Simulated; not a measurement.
Values for one crystal, relaxed and computed with an electronic-structure code at the PBE level (PAW); other levels are named.

* **Volume per atom**: 30.05 Å³
* **Band gap**: 0.43 eV (direct)
* **Electron effective mass**: 0.12, 0.12, 0.15 mₑ (principal values)
* **Young's modulus**: 68.5 GPa
* **Gap with spin–orbit coupling**: 0.05 eV
* **Mechanical stability**: stable (all eigenvalues of C positive)
* **Hole effective mass**: 0.11, 0.11, 0.18 mₑ (principal values)

Q: Pick the material that matches.
(A) SnTe, rock salt
(B) GaN, rock salt
(C) AlN, rock salt
(D) PbSe, rock salt

A: D, PbSe, rock salt

Space group Fm-3m (rock salt). The PBE relaxation kept the symmetry of its start; of distortions, only those at the zone centre were tested. Scalar-relativistic: spin–orbit coupling is off unless named, which matters more the heavier the elements.

Potentials: the later of the program's two PAW sets.
